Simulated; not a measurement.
Clean, relaxed (001) surface of Ru, space group P6_3/mmc (No. 194) (top face towards +c; atoms held fixed, by place in the list: 1, 2):

```yaml
crystal:
  lattice:
    - [2.68952, 0.00000, 0.00000]
    - [-1.34476, 2.32920, 0.00000]
    - [0.00000, 0.00000, 25.50384]
  atoms:
    - { symbol: Ru, position: [0.66667, 0.33333, 0.33328] }
    - { symbol: Ru, position: [0.33333, 0.66667, 0.41664] }
    - { symbol: Ru, position: [0.66667, 0.33333, 0.50012] }
    - { symbol: Ru, position: [0.33333, 0.66667, 0.58410] }
    - { symbol: Ru, position: [0.66667, 0.33333, 0.66456] }
```

Theory: DFT PBEsol, scalar-relativistic, plane waves, PAW. Settings: cutoff 420 eV, Γ-centred mesh 12×12×1 on the computed 5-atom cell, Gaussian smearing of 0.10 eV; no spin polarisation. The cell repeats along c with a dipole correction in the vacuum.

F (atom) is adsorbed on the top face, one adsorbate per 6.3 Å², and relaxed from 3 starting sites (fractions of a and b). E_ads counts from the clean slab and the free adsorbate (spin-polarised where it has unpaired electrons); negative means bound. Heights count from the highest slab atom after relaxation. Δφ is the top face's. Δp counts per cell along +c. Bonded neighbours lie within 1.25 times the sum of covalent radii (1.35 for H) and, on that scale, within 12 % of the closest. With the adsorbate the cell is lengthened along c to keep the vacuum.

```csv
start,ends at,E_ads (eV),height (Å),shortest contact,Δφ (eV),Δp (e·Å)
"top (Ru) at (0.67, 0.33)","(0.67, 0.33), 1 bonded neighbour (Ru)",-4.05,1.84,F–Ru 1.84 Å,+3.45,-0.122
"hollow (Ru-Ru-Ru) at (0.00, 0.00)","(0.00, 0.00), 3 bonded neighbours (Ru)",-4.02,1.55,F–Ru 2.19 Å,+2.13,-0.072
"bridge (Ru-Ru) at (0.17, 0.83)","(0.11, 0.89), 2 bonded neighbours (Ru)",-4.01,1.58,F–Ru 2.08 Å,+2.27,-0.078
```

Among the sites tried, the lowest end comes from the top (Ru) at (0.67, 0.33) start; other sites may lie lower.

Each end is the local minimum or symmetric point that its start leads to.

Spin polarisation was left out, and a magnetic state may lie lower.

Wall time of the runs, where recorded: PBEsol cell relaxation (2 atoms), 26 s on 2 threads of Arm Neoverse N1; PBEsol relaxation (4 runs, 5 to 6 atoms), 23 s to 1.7 min each on 2 threads of Arm Neoverse V2; PBEsol single point, 2.4 min on 4 threads (processor not recorded). This isn't a like-for-like benchmark. Some hosts were shared, so the times are rough. The program was a development build.
